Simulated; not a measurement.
Method: PBEsol, scalar-relativistic; no spin polarisation; PAW, 600 eV, Γ-centred 12×12×12 mesh, 0.05 eV Gaussian smearing. The datasets are the program's generated set soft_2.

The calculation on XIr2, where X is one element, gave:

```yaml
Space_group: I4/mmm (No. 139)
Conventional_cell: a = 3.579 Å, b = 3.579 Å, c = 10.177 Å, α = 90.00°, β = 90.00°, γ = 90.00°
Volume: 21.72 Å³/atom
Band_gap: zero (metallic)
Density_of_states_at_the_Fermi_level: 1.4 states/(eV·atom)
f_electrons_orthogonalised_atomic_orbitals: X 0.66
Formation_energy_from_the_elements_0_K_uncorrected: 0.06 eV/atom (unstable against the elements)
```

Sites: X on 2a, Ir on 4e.

Question: Which element is X?
A. Pa
B. Ac
C. Fr
D. Th

Answer: B. X is Ac, so the compound is AcIr2.

This is a trial structure made by placing the elements on a prototype's sites, so it needn't be the stable form.

These numbers lack spin–orbit coupling.

Timing: the PBEsol single point behind this (3 atoms in its input) took 23 s on 4 threads (processor not recorded). The program was a development build.
